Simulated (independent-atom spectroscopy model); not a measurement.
Calculated for a thin film: kinematic factor at the mean atomic weight, Rutherford cross section in the laboratory frame with L'Ecuyer screening, area = atoms × cross section. Energy loss, isotope splitting and nuclear resonances are left out, resolution is ideal, and atoms about as light as the ion give no peak. Conditions: 1.5 MeV ⁴He ions, scattering angle 170°.

Problem. Which composition gives this spectrum?

```csv
energy (keV),relative intensity
895,65.4
1168,100.0
1312,74.3
```

In this model the signal per atom, relative to the largest, is 0.0881 for the peak at 895, 0.337 for the peak at 1168, 1.00 for the peak at 1312.

A. Cu₂SnP₁₁
B. Cu₂SnP₁₀
C. Cu₂SnP₁₂
D. Cu₄SnP₁₀

Solution. D. Assignments: 895 P, 1168 Cu, 1312 Sn. Intensity over signal per atom gives P 65.4/0.0881 ≈ 740, Cu 100.0/0.337 ≈ 300, Sn 74.3/1.00 ≈ 74, in the ratio 10 : 4 : 1.
